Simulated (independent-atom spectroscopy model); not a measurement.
Simulated ion backscattering from a thin film (Rutherford cross sections with L'Ecuyer screening, mean atomic weights, no energy loss or resonances); ideal resolution, and atoms about as light as the ion give no peak. Conditions: 0.3 MeV ¹H ions, scattering angle 170°.

Question: Which composition gives this spectrum?

```csv
energy (keV),relative intensity
252.1,1.6
258.7,2.2
263.7,8.8
292.2,100.0
```

In this model the signal per atom, relative to the largest, is 0.0315 for the peak at 252.1, 0.0441 for the peak at 258.7, 0.0586 for the peak at 263.7, 1.00 for the peak at 292.2.

A. NaEu₂AlP₃
B. Na₂Eu₂AlP₆
C. Na₂Eu₃Al₂P₃
D. Na₂Eu₂AlP₃

Answer: A. Assignments: 252.1 Na, 258.7 Al, 263.7 P, 292.2 Eu. Intensity over signal per atom gives Na 1.6/0.0315 ≈ 50, Al 2.2/0.0441 ≈ 50, P 8.8/0.0586 ≈ 150, Eu 100.0/1.00 ≈ 100, in the ratio 1 : 1 : 3 : 2.
